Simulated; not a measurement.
K₂S (anti-fluorite)

```
K2S
1.0
    0.00000     3.70316     3.70316
    3.70316     0.00000     3.70316
    3.70316     3.70316     0.00000
K S
2 1
Direct
  0.75000   0.75000   0.75000
  0.25000   0.25000   0.25000
  0.00000   0.00000   0.00000
```

Grid over V/V₀ and (c/a)/(c/a)₀, subscript 0 meaning the relaxed cell; the conventional c axis lies along z; no internal relaxation.

All values below come from r2SCAN (plane waves to 500 eV, PAW, scalar-relativistic). k mesh 8×8×8 (Γ-centred), Fermi-Dirac smearing 0.05 eV. The energy includes the smearing's −TS. Stress and pressure are positive under compression. K2S was relaxed with its symmetry unable to fall. ΔE is measured from the relaxed starting cell.

ΔE (eV/atom), with V/V₀ across and (c/a)/(c/a)₀ down:

```
(c/a)/(c/a)₀ \ V/V₀   0.920   0.960   1.000   1.040   1.080
-------------------  ------  ------  ------  ------  ------
0.960                0.0181  0.0061  0.0026  0.0059  0.0147
0.980                0.0164  0.0043  0.0006  0.0039  0.0126
1.000                0.0159  0.0037  0.0000  0.0032  0.0119
1.020                0.0164  0.0043  0.0006  0.0038  0.0126
1.040                0.0180  0.0060  0.0025  0.0058  0.0146
```

σxx (GPa), with V/V₀ across and (c/a)/(c/a)₀ down:

```csv
(c/a)/(c/a)₀ \ V/V₀,0.920,0.960,1.000,1.040,1.080
0.960,1.72,0.59,-0.32,-1.04,-1.63
0.980,1.88,0.75,-0.15,-0.88,-1.47
1.000,2.02,0.90,0.00,-0.73,-1.31
1.020,2.16,1.04,0.15,-0.58,-1.16
1.040,2.29,1.18,0.29,-0.43,-1.01
```

What the scan shows:

| Property | Value |
|---|---|
| Shear modulus C′ = (C11 − C12)/2 (fit, atoms clamped) | 11.3 GPa |
| Lowest place on the grid | V/V₀ = 1.000, (c/a)/(c/a)₀ = 1.000 (0.0 meV/atom) |
| Highest place on the grid | V/V₀ = 0.920, (c/a)/(c/a)₀ = 0.960 (18.1 meV/atom) |

The 25 points together took about 7 core-minutes (a rough figure).

(Under strain, the slope of the energy per volume gives the stress and its curvature an elastic modulus.)
